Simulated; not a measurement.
In DFT-PBE with PAW potentials, TiO2 in the orthorhombic phase (Pbca; Ti on 8c, O on 8c, O on 8c) relaxes to a = 5.170 Å, b = 9.259 Å, c = 5.505 Å. O on 8c has 3 nearest neighbours from 1.93 Å (trigonal planar). Its formation energy from the elements is -3.01 eV/atom, with no fitted shifts.

The Kohn–Sham gap is 2.40 eV (smallest direct gap 2.40 eV). Electrons at the band edge weigh 0.72, 4.8, 4.8 mₑ (principal values). The hole mass is 1.4, 1.4, 1.7 mₑ (principal values).

An equation-of-state fit gives a bulk modulus of 170 GPa.

The PBE relaxation kept the symmetry of its start. No spin polarisation was allowed. The references are the lowest solids computed at this level, not always the standard phases (solids in place of the gases).

Potentials: the earlier of the program's two PAW sets.
